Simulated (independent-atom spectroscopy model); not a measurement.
## Data sheet for Y₂ZnS₄ from an independent-atom model

Density 3.669 g/cm³ (from a DFT-relaxed cell); formula mass 371 g/mol; mass fractions Y 47.9 %, Zn 17.6 %, S 34.5 %.

**Electron backscattering and penetration.** Simulated by single-scattering Monte Carlo in a thick homogeneous target (6000 tracks per energy, so values carry statistical noise): Dirac partial-wave elastic cross sections of free atoms and continuous slowing down by the Joy-Luo formula, without straggling or secondary electrons. Tracks are followed down to 3 % of the beam energy or 100 eV, whichever is larger.

Beam tilt 0° from the normal.

| beam (keV) | backscatter coefficient | mean exit energy / beam energy | depth holding 99 % of tracks (nm) | median deposition depth (nm) | radius holding 90 % of exits (nm) |
| --- | --- | --- | --- | --- | --- |
| 5 | 0.29 | 0.68 | 250 | 82 | 140 |
| 10 | 0.29 | 0.68 | 780 | 250 | 440 |
| 50 | 0.29 | 0.67 | 12000 | 3700 | 6900 |

**Microprobe k-ratios.** Simulated microprobe data: single-scattering Monte Carlo (8000 tracks, Dirac elastic cross sections, Joy-Luo stopping), k-ratios against notional pure-element standards, absorption on the way out, no fluorescence or Coster-Kronig feeding. H to Be give no line.

Beam 20 keV at normal incidence, take-off angle 40°.

```
 line  mass share (%)  k-ratio  k / mass fraction  escaping fraction  mean depth (nm)
 Y Lα            47.9    0.414               0.86               0.67              780
Zn Kα            17.6    0.170               0.97               0.97              560
 S Kα            34.5    0.225               0.65               0.53              760
```

Run times: of two timed runs behind this (inputs of 28 atoms), the shorter needed 0.84 s of wall time and the longer 2.1 s, on one thread of Intel Xeon at 2.6 GHz (Ice Lake). The hosts were shared, so the times are rough.
